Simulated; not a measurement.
The computed numbers are results of PBE, scalar-relativistic (no spin polarisation) in a plane-wave PAW code at 600 eV, Γ-centred 8×8×8 mesh, 0.05 eV Gaussian smearing. The datasets are the program's generated set soft_2.

A crystal of composition XGe3, relaxed at this level of theory, gives this pattern between 10° and 80°.

Cu Kα1 powder pattern (kinematic, no thermal factors).
2θ (°) (relative intensity): 18.64 (28), 26.49 (25), 32.59 (100), 37.81 (50), 42.48 (15), 46.76 (12), 54.54 (35), 58.15 (8), 61.63 (5), 65.00 (42), 68.27 (12), 71.48 (4), 74.62 (7)

Question: Which lattice and cell does the pattern come from?

Answer: Cubic, space group Pm-3m (No. 221), a = 4.755 Å, b = 4.755 Å, c = 4.755 Å, α = 90.00°, β = 90.00°, γ = 90.00°. The line positions fix the lattice at most, not the space group, and lines under 1 % of the strongest aren't listed; this is the group of the computed cell.

A compound XGe3 has these computed properties.

* Band gap: zero (metallic)
* Density of states at the Fermi level: about 0.1 states/(eV·atom)
* Bader charges: X 1.03; Ge -0.34 e
* Formation energy from the elements (0 K, uncorrected): 0.12 eV/atom (unstable against the elements)
* Bulk modulus (Birch–Murnaghan): 42 GPa
* Pressure derivative B0′: 4.7

Sites: X on 1a, Ge on 3c.

Question: Which element is X?
A. Fr
B. Ac
C. Th
D. Ra

Answer: D. X is Ra, so the compound is RaGe3.

This is a trial structure made by placing the elements on a prototype's sites, so it needn't be the stable form.

Scalar-relativistic only: spin–orbit splittings of the heavy atoms' levels are missing.

Run times: 8 of the runs behind this (PBE single point; inputs of 4 atoms) took 11 to 40 s of wall time each (median 11 s), on 2 threads (processor not recorded). The program was a development build.
